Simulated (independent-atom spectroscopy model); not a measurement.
## Neutron scattering length density of BaTaS₃

Material: BaTaS₃, density 5.905 g/cm³ (from a cell in the Crystallography Open Database). Computed from tabulated neutron scattering lengths and cross sections; absorption goes as the wavelength, and magnetic scattering is left out.

Input settings:

```yaml
task: "neutron"
elements: ["Ba", "Ta", "S"]
counts: [1, 1, 3]
density: 5.905   # g/cm^3
wavelength: 6.0   # A
hydrogen: "none present"
```

Wavelength 6 Å.

* Scattering length density: 1.76 × 10⁻⁶ Å⁻²
* Critical q: 0.00941 Å⁻¹
* Absorption coefficient: 0.667 cm⁻¹
* Incoherent coefficient: 0.00155 cm⁻¹
* N × coherent cross section (no crystal structure): 0.105 cm⁻¹
* 1/e length, absorption and incoherent: 15.0 mm
* X-ray scattering length density at Cu Kα (rₑNΣf₁, Henke): 41.5 × 10⁻⁶ Å⁻²
